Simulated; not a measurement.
Data:

Sr2HN:
```cif
data_H3N3Sr6
_chemical_formula_sum 'Sr6 H3 N3'
_space_group_name_H-M_alt 'R-3m :H'
_space_group_IT_number 166
_space_group_name_Hall '-R 3 2"'
_cell_length_a 3.76613
_cell_length_b 3.76613
_cell_length_c 18.72985
_cell_angle_alpha 90.000
_cell_angle_beta 90.000
_cell_angle_gamma 120.000
loop_
_atom_site_label
_atom_site_type_symbol
_atom_site_symmetry_multiplicity
_atom_site_Wyckoff_symbol
_atom_site_fract_x
_atom_site_fract_y
_atom_site_fract_z
_atom_site_occupancy
Sr1 Sr 6 c 0.00000 0.00000 0.23904 1
H1 H 3 a 0.00000 0.00000 0.00000 1
N1 N 3 b 0.00000 0.00000 0.50000 1
```
(The calculation used a cell of 4 atoms; values per cell refer to that cell.)

This is the PBEsol-relaxed structure.

### Question
All from the unnamed program at the PBEsol level (PAW), unless another level is named. Give the smallest direct gap on the standard path.

### Answer
1.78 eV.

### Question
Next, the formation energy from the elements (no fitted shifts)?

### Answer
-0.69 eV/atom.

### Question
And the electron effective mass?

### Answer
0.40, 0.75, 1.0 mₑ (principal values).

### Question
Next, the hole effective mass?

### Answer
3.4, 3.8, 4.6 mₑ (principal values).

### Question
What about the HSE06 gap on the PBEsol cell?

### Answer
2.73 eV.

The workflow started from a Materials Project entry (that database holds measured and hypothetical structures alike); the Crystallography Open Database copy checked does not list it. Its standing as an ambient phase is unchecked. The PBEsol relaxation kept the symmetry of its start; its stability against distortions is not shown here. The references are the lowest solids computed at this level, not always the standard phases (solids in place of the gases). Spin–orbit coupling is left out wherever it is not named.

Potentials: the later of the program's two PAW sets.
